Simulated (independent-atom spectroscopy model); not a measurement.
PrMn₂Si₂: X-ray fluorescence

Material: PrMn₂Si₂, density 5.981 g/cm³ (from a cell in the Crystallography Open Database). Simulated primary fluorescence of a thick homogeneous sample (Sherman equation, xraylib cascade cross sections); no secondary enhancement or detector response. Only a fixed set of main lines is modelled (Kα, Kβ; from Sc Lℓ, Lη, Lα, Lβ1-4,6,15, Lγ1-3; from Gd Mα and Mβ, which are rough), and Siegbahn partners within 80 eV are merged at their weighted mean. Lines under 1 keV or 0.3 % are left out.

Conditions: 17.479 keV photons, incidence 30°, take-off 60° from the surface.

```csv
energy (keV),assignment,relative intensity,depth (μm)
4.453,Pr Lℓ,0.72,4.0
4.929,Pr Lη,0.37,4.9
5.031,"Pr Lα1,2",23.6,5.1
5.489,Pr Lβ1,16.6,6.1
5.497,Pr Lβ4,3.4,6.1
5.593,Pr Lβ3,5.3,6.3
5.851,"Pr Lβ2,15",5.2,6.9
5.895,"Mn Kα1,2",100.0,7.0
6.327,Pr Lγ1,2.1,4.6
6.490,"Mn Kβ1,3",7.5,3.9
6.610,"Pr Lγ2,3",0.96,2.9
```

The depth is the 1/e sampling depth of each line in this geometry.

Q: How do the shares of the listed intensity compare with the atomic fractions?

A: Mn: 64.9 % of the intensity, 40.0 % of the atoms; Pr: 35.1 % of the intensity, 20.0 % of the atoms. Excitation, fluorescence yield and absorption in the matrix differ from line to line. No peak is listed for Si (not excited, outside the range or under the cut).
